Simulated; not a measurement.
TePt (Cmcm), relaxed with r²SCAN (plane waves, PAW): a = 3.983 Å, b = 10.789 Å, c = 3.889 Å, α = 90.00°, β = 90.00°, γ = 90.00°.

ΔH_f (eV/atom): -0.10

Question: The same phase is relaxed and computed with PBE in the same code. What are the cell and these values now?

Answer: a = 3.994 Å, b = 10.759 Å, c = 3.929 Å, α = β = γ = 90.00°.

* **ΔH_f (eV/atom)**: -0.12

Typed or built starts, not in the databases checked: TePt, Cmcm (Te on 4c, Pt on 4c). All cells were relaxed under the symmetry of their starts (and spin orders); stability against distortions was not tested throughout. Rows with no word on spin ran without spin polarisation. Spin–orbit coupling is left out wherever it is not named.

Potentials: the later of the program's two PAW sets.

The program is a plane-wave DFT code.

Formation energies count from the lowest solids of the elements computed at the same level, not from gases.
